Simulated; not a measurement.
A decomposition energy, worked out: In3GaAs2

All numbers below come from DFT PBE, scalar-relativistic, plane waves, PAW. Settings: cutoff 420 eV, Γ-centred meshes spaced at most about 0.3 Å⁻¹, and about 0.25 Å⁻¹ or finer for metals (2π included), Gaussian smearing. No spin polarisation.

Formation energies are uncorrected and refer to the elements' standard structures at the same level.

These are static total energies at zero pressure. The reference form of As is held partly by dispersion forces, which this level lacks.

A trial structure of In3GaAs2 (reached from: Eu2CuSi3 type (P-6m2); relaxed: space group P-6m2 (No. 187), a = 5.216 Å, c = 6.313 Å) has a formation energy of 0.165 eV/atom. It holds As–As pairs (shortest 2.51 Å). At its composition the lowest mixture among the elements and 9 reference phases computed alike (others may be missing) consists of these:

```tsv
phase	source	ΔE_f (eV/atom)
In (solid)	element	-0.002
GaAs (F-43m)	COD	-0.352
InAs (F-43m)	COD	-0.244
```

The lowest database cell of In (-0.002) lies slightly below the reference, hence the non-zero entry.

Problem. Write the balanced decomposition and find its energy per atom, per formula unit and per mole of formula units.

Solution. Balancing In, Ga and As gives In3GaAs2 → 2 In + GaAs + InAs. The left side holds 6 atoms, and the products take 2/6 (In), 2/6 (GaAs) and 2/6 (InAs) of them. The mixture therefore lies at 2/6 × (-0.002) + 2/6 × (-0.352) + 2/6 × (-0.244) = -0.199 eV/atom. The reaction energy is -0.199 − (0.165) = -0.364 eV/atom. Times 6 atoms that is -2.184 eV per In3GaAs2, and times 96.485 it is -211 kJ per mole of In3GaAs2. Decomposition is downhill, so the trial structure is unstable against this mixture.
